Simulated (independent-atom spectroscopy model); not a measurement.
X-ray fluorescence of Ca₅In₂Sb₆

Material: Ca₅In₂Sb₆, density 4.805 g/cm³ (from a DFT-relaxed cell). Simulated primary fluorescence of a thick homogeneous sample (Sherman equation, xraylib cascade cross sections); no secondary enhancement or detector response. Only a fixed set of main lines is modelled (Kα, Kβ; from Sc Lℓ, Lη, Lα, Lβ1-4,6,15, Lγ1-3; from Gd Mα and Mβ, which are rough), and Siegbahn partners within 80 eV are merged at their weighted mean. Lines under 1 keV or 0.3 % are left out.

Input settings:

```yaml
task: "xrf"
elements: ["Ca", "In", "Sb"]
counts: [5, 2, 6]
density: 4.805   # g/cm^3
photon_energy: 30.0   # keV
incidence_angle: 60   # deg
take_off_angle: 40   # deg
```

Conditions: 30 keV photons, incidence 60°, take-off 40° from the surface.

```csv
energy (keV),assignment,relative intensity,depth (μm)
3.286,"In Lα1,2",0.41,2.9
24.002,In Kα2,52.6,60
24.210,In Kα1,100.0,60
27.263,"In Kβ1,3",32.9,71
27.863,In Kβ2,6.2,73
```

The depth is the 1/e sampling depth of each line in this geometry.

No peak is listed for Ca, Sb: its lines are not excited, lie outside the range or fall under the cut.
